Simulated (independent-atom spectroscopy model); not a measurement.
**Ion backscattering of Ti₃Rh₅**

Material: Ti₃Rh₅, density 9.594 g/cm³ (from a cell in the Crystallography Open Database). Calculated for a thin film: kinematic factor at the mean atomic weight, Rutherford cross section in the laboratory frame with L'Ecuyer screening, area = atoms × cross section. Energy loss, isotope splitting and nuclear resonances are left out, resolution is ideal, and atoms about as light as the ion give no peak.

Conditions: 2 MeV ⁷Li ions, scattering angle 170°.

| energy (keV) | assignment | relative intensity | kinematic factor | cross section (b/sr) |
| --- | --- | --- | --- | --- |
| 1113 | Ti | 14.0 | 0.5565 | 1.37 |
| 1525 | Rh | 100.0 | 0.7626 | 5.87 |

Question: How do the shares of the listed intensity compare with the atomic fractions?

Answer: Rh: 87.7 % of the intensity, 62.5 % of the atoms; Ti: 12.3 % of the intensity, 37.5 % of the atoms. The Rutherford cross section grows roughly as Z².
